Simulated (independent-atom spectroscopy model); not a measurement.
## X-ray reflectivity of VO₂ / Nb / GaAs

Simulated: specular X-ray reflectivity by Parratt recursion with Névot-Croce roughness and Henke factors; no beam divergence or background; θ is the grazing angle of incidence, not 2θ. Photon energy 8047.8 eV; layers from the top.

```
layer  density (g/cm³)  thickness (nm)  roughness of its top (nm)
  VO₂             4.38            1.59                       0.53
   Nb             7.97            8.08                       0.53
 GaAs             5.32       substrate                       0.36
```

```
θ (°)  log₁₀ R
  0.1    -0.01
 0.15    -0.02
  0.2    -0.03
 0.25    -0.05
  0.3    -0.08
 0.35    -0.26
  0.4    -0.49
 0.45    -0.80
  0.5    -1.21
 0.55    -1.75
  0.6    -2.41
 0.65    -2.68
  0.7    -2.50
 0.75    -2.42
  0.8    -2.47
 0.85    -2.63
  0.9    -2.90
 0.95    -3.32
    1    -4.04
 1.05    -6.11
  1.1    -4.29
 1.15    -3.92
  1.2    -3.83
 1.25    -3.90
  1.3    -4.10
 1.35    -4.43
  1.4    -4.82
 1.45    -4.88
  1.5    -4.66
 1.55    -4.52
  1.6    -4.50
 1.65    -4.61
  1.7    -4.85
 1.75    -5.32
  1.8    -6.32
 1.85    -5.78
  1.9    -5.20
 1.95    -4.95
    2    -4.85
 2.05    -4.87
```

The reflectivity stays below one half from 0.4° on. Away from its ends the grid shows 4 minima deeper than 0.02 in log₁₀ R, and log₁₀ R is -4.9 at 2.05°.
